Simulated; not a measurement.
Zr2Cu (MoSi2 or CaC2 type, I4/mmm) at seven volumes, PBE in a plane-wave PAW code, shape and atoms relaxed at each. One row is withheld.

```csv
V (Å³/atom),P (GPa)
17.738,12.32
18.323,7.59
18.908,?
19.492,-0.01
20.077,-3.04
20.662,-5.65
21.247,-7.90
```

### Question
Fit the shown pressures and predict the withheld one.

### Answer
P = (3/2)B₀(x^(7/2) − x^(5/2))[1 + (3/4)(B′ − 4)(x − 1)] with x = (V₀/V)^(2/3). Least squares on the six rows gives V₀ = 19.491 Å³/atom, B₀ = 109 GPa, B′ = 3.95. At V = 18.908, x = 1.0205 and P = 3.51 GPa. The run itself gave 3.51 GPa.

The workflow started from an entry of the Crystallography Open Database (COD), which files this formula under 2 space groups. Whether it is the stable phase at ambient conditions was not checked. Symmetry was held in the PBE relaxation; its stability against distortions is not shown here. The run is not spin-polarised.

Potentials: the later of the program's two PAW sets.
